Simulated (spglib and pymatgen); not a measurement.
KMgF3 in Pm-3m

Space group Pm-3m (No. 221); a = b = c = 3.978 Å, α = β = γ = 90.00°

| atom | site | symmetry | x | y | z |
|---|---|---|---|---|---|
| K | 1b | m-3m | 0.5000 | 0.5000 | 0.5000 |
| Mg | 1a | m-3m | 0.0000 | 0.0000 | 0.0000 |
| F | 3d | 4/mm.m | 0.0000 | 0.0000 | 0.5000 |

Question: List all atoms of the conventional cell.

Answer: 5 atoms, in fractional coordinates:

```
atom       x       y       z
----  ------  ------  ------
K     0.5000  0.5000  0.5000
Mg    0.0000  0.0000  0.0000
F     0.0000  0.0000  0.5000
F     0.0000  0.5000  0.0000
F     0.5000  0.0000  0.0000
```

The structure is the DFT-relaxed one (GGA, GGA+U or r2SCAN) of Materials Project entry mp-3448. Analysis: spglib and pymatgen, 0.01 Å.
